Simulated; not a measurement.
## Sr2MgZn2Sn2P4O16: field gradients at two levels of theory

Cell: a Materials Project structure (computed, not necessarily an observed phase).

```xyz
27
Lattice="5.7573 0.0000 0.0000 0.5368 8.1988 0.0000 1.8025 3.1664 8.6427" Properties=species:S:1:pos:R:3 pbc="T T T"
Sr    4.9988    2.0047    0.4453
Sr    3.1891    9.6985    8.5932
Mg    6.4267    7.8135    7.2697
Zn    1.9760    6.0694    3.7033
Zn    6.5674    3.9585    3.7840
Sn    3.4461    3.2675    4.8076
Sn    4.5904    8.1709    3.9143
P     4.3725    5.3928    1.9500
P     3.6010    6.0555    6.5907
P     1.7808    1.0709    2.2508
P     6.4557   10.4267    6.6920
O     2.3628    6.6073    7.3468
O     2.8652    5.6630    1.7895
O     3.5016    4.5070    6.5558
O     7.5329    9.3152    6.4676
O     4.9289    6.5072    7.2547
O     5.6120    2.9984    5.3545
O     2.4020    8.1445    3.3823
O     6.4314    3.1574    7.7885
O     5.1337    6.7132    2.3082
O     1.1888    0.4906    0.9637
O     4.9933    4.8190    0.6464
O     4.5961    4.3434    3.1092
O     3.5727    6.5414    5.0907
O     3.2666    1.5089    2.1228
O     0.8487    2.2440    2.6505
O     5.1786    9.6129    7.0858
```

Sites (sets of like atoms) are named by element and the number of their first atom in this list.

First run. Method: Kohn–Sham DFT, PBE, plane waves and PAW, scalar-relativistic, 420 eV cutoff, Γ-centred 6×5×4 k-points, Fermi–Dirac smearing 0.05 eV.

| site | atom | V_zz (10²¹ V/m²) | η |
| --- | --- | --- | --- |
| Sr1 | 1 | 3.87 | 0.32 |
| Sr2 | 2 | -5.76 | 0.65 |
| Mg | 3 | -2.08 | 0.84 |
| Zn4 | 4 | -7.86 | 0.80 |
| Zn5 | 5 | -7.51 | 0.23 |
| Sn6 | 6 | 15.88 | 0.93 |
| Sn7 | 7 | -16.13 | 0.08 |
| P9 | 9 | 1.86 | 0.19 |
| P10 | 10 | 2.29 | 0.53 |
| O15 | 15 | 7.53 | 0.23 |
| O16 | 16 | 10.06 | 0.22 |
| O23 | 23 | 9.83 | 0.66 |
| O25 | 25 | 8.00 | 0.39 |
| O26 | 26 | 9.42 | 0.27 |

Second run. The same atoms and settings, except that the functional is r2SCAN and the cutoff is 500 eV.

Q: Given the first result, estimate the second.

A: 

```csv
site,atom,V_zz,η,change of V_zz
Sr1,1,3.96,0.32,+0.09
Sr2,2,-5.96,0.65,-0.20
Mg,3,-2.12,0.78,-0.04
Zn4,4,-8.54,0.73,-0.68
Zn5,5,-8.13,0.21,-0.62
Sn6,6,-16.18,0.98,–
Sn7,7,-17.54,0.06,-1.41
P9,9,1.95,0.21,+0.09
P10,10,2.46,0.53,+0.17
O15,15,7.81,0.23,+0.28
O16,16,10.15,0.20,+0.09
O23,23,10.05,0.62,+0.22
O25,25,8.17,0.37,+0.17
O26,26,9.57,0.23,+0.15
```

The largest change of V_zz along a kept axis is on Sn7, from -16.13 to -17.54. In per cent, |V_zz| changes by +2 to +3 on Sr, +2 on Mg, +8 to +9 on Zn, +9 on Sn, +5 to +7 on P, +1 to +4 on O (all sites that start above 0.5, bar those whose gradient vanishes or changes sign or whose main axis turns by over 40°). On Sn6 the largest principal value lies along another axis in the second run, so the two V_zz can't be compared directly. The table leaves out 13 of the 27 sites, with |V_zz| up to 10.04; their tensors move by 0.26 at most along any direction. The statements above cover all sites. Isomer shifts (Sn against SnO₂, from the density at the nucleus and a line fitted to measured compounds for each functional; the lines scatter by about 0.1 mm/s, so smaller changes between functionals mean little): Sn6 3.33 → 3.29 mm/s; Sn7 3.40 → 3.37 mm/s.

Without spin–orbit coupling (the program notes it for Sn and Sr) the gradients can shift by some per cent, and by up to a factor of two, as the program warns.
For the second run: The largest force is 0.6 eV/Å, so the atoms aren't at the calculated equilibrium and relaxing them would move these values. With these PAW files V_zz is typically within 2 to 3 % of all-electron values, but misses above 10 % occur on Sn, Zn.

Timing: of two timed runs behind this (inputs of 27 atoms), the shorter needed 7.9 min of wall time and the longer 16 min, on 2 threads of Intel Xeon at 2.5 GHz (Skylake/Cascade Lake). Launch command: `dft run input.yaml --threads 2 --pin off --max-ram 5120MiB --backend cpu --events-out ev --progress --plain --runs-dir out`. The hosts were shared, so the times are rough. The program was a development build.
